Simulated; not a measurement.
According to DFT-PBE with PAW potentials, Ge2Pt in the orthorhombic phase (Pnnm; Ge on 4g, Pt on 2a) relaxes to a = 5.829 Å, b = 6.279 Å, c = 2.989 Å. Against the elements it lies at -0.34 eV/atom, with no fitted shifts.

Electronic character: metallic (no gap).

The bulk modulus is 91.9 GPa.

The first step of the workflow began from a Materials Project structure, measured or hypothetical; the Crystallography Open Database files this formula in space group No. 58, but the cells were not matched. Its standing as an ambient phase is unchecked. The cell was relaxed with PBE under the symmetry of its start; its stability against distortions is not shown here. The run is not spin-polarised. The references are the lowest solids computed at this level, not always the standard phases. Spin–orbit coupling is left out wherever it is not named.

Potentials: the later of the program's two PAW sets.
